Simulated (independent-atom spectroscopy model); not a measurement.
# X-ray fluorescence of Na₂CoSiCO₇

Material: Na₂CoSiCO₇, density 2.9 g/cm³ (from a DFT-relaxed cell). Calculated with the Sherman equation for a thick sample under monochromatic light: primary fluorescence only, ideal detector. Only a fixed set of main lines is modelled (Kα, Kβ; from Sc Lℓ, Lη, Lα, Lβ1-4,6,15, Lγ1-3; from Gd Mα and Mβ, which are rough), and Siegbahn partners within 80 eV are merged at their weighted mean. Lines under 1 keV or 0.3 % are left out.

Conditions: 15 keV photons, incidence 30°, take-off 60° from the surface.

```
energy (keV)  assignment  relative intensity  depth (μm)
       6.925    Co Kα1,2               100.0          42
       7.649    Co Kβ1,3                15.8          49
```

The depth is the 1/e sampling depth of each line in this geometry.

No peak is listed for Na, Si, C, O: its lines are not excited, lie outside the range or fall under the cut.
